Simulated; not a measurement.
A starting guess for WC:

```
CELL_PARAMETERS angstrom
      2.90650     0.00000     0.00000
     -1.45325     2.51710     0.00000
      0.00000     0.00000     2.83660
ATOMIC_POSITIONS crystal
  W  0.00000 0.00000 0.00000
  C  0.66667 0.33333 0.50000
```

What pressure does PBEsol in a plane-wave PAW code find here?

-3.4 GPa.

Cell and atoms are relaxed under the start's symmetry. What changes?

The volume shrinks by 0.8 % and the energy changes by -1 meV/atom; space group P-6m2. Structure at the end of this first relaxation, on a coarse k-mesh:
```
CELL_PARAMETERS angstrom
      2.89937     0.00000     0.00000
     -1.44969     2.51093     0.00000
      0.00000     0.00000     2.82658
ATOMIC_POSITIONS crystal
  W  0.00000 0.00000 0.00000
  C  0.66667 0.33333 0.50000
```

The cell was relaxed with PBEsol under the symmetry of its start. The run is not spin-polarised. Spin–orbit coupling is left out wherever it is not named.

Potentials: the later of the program's two PAW sets.
